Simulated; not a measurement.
ZnGeN$_{2}$:
```
ZnGeN2
1.0
    5.51039     0.00000     0.00000
    0.00000     6.49282     0.00000
    0.00000     0.00000     5.24822
Zn Ge N
4 4 8
Direct
  0.58426   0.87531   0.99957
  0.41574   0.12469   0.49957
  0.91574   0.37531   0.49957
  0.08426   0.62469   0.99957
  0.07653   0.12547   0.00019
  0.92347   0.87453   0.50019
  0.42347   0.62547   0.50019
  0.57653   0.37453   0.00019
  0.59775   0.86024   0.39191
  0.40225   0.13976   0.89191
  0.90225   0.36024   0.89191
  0.09775   0.63976   0.39191
  0.56636   0.38945   0.35933
  0.43364   0.61055   0.85933
  0.93364   0.88945   0.85933
  0.06636   0.11055   0.35933
```

Relaxed with PBE. Special points in fractions of this cell's reciprocal vectors: Γ (0.000, 0.000, 0.000); X (0.500, 0.000, 0.000); S (0.500, 0.500, 0.000); Y (0.000, 0.500, 0.000); Z (0.000, 0.000, 0.500); U (0.500, 0.000, 0.500); R (0.500, 0.500, 0.500); T (0.000, 0.500, 0.500).

Question: List the band energies nearest the valence-band maximum at these points for DFT-PBE with PAW potentials.

Answer: In eV from the valence-band maximum; about four levels below and three above (degenerate sets whole), none deeper than 8.9 eV; points with the same levels are listed once.

```csv
k,below,above
Γ,-0.49 -0.09 -0.06 0.00,1.65 4.05 4.99
X,-0.52 -0.52 -0.27 -0.27,3.95 3.95 4.72 4.72
S,-0.72 -0.72 -0.68 -0.68,4.54 4.54 5.05 5.05
Y,-0.61 -0.61 -0.38 -0.38,3.69 3.69 5.22 5.22
Z,-0.42 -0.42 -0.35 -0.35,3.81 3.81 4.26 4.26
U,-0.71 -0.71 -0.71 -0.71,4.20 4.20 4.20 4.20
R,-0.92 -0.92 -0.78 -0.78,4.72 4.72 5.02 5.02
T,-0.87 -0.87 -0.48 -0.48,4.63 4.63 5.12 5.12
```

Space group Pna2_1. The PBE relaxation kept the symmetry of its start. Scalar-relativistic: spin–orbit coupling is off unless named, which matters more the heavier the elements.

Potentials: the earlier of the program's two PAW sets.
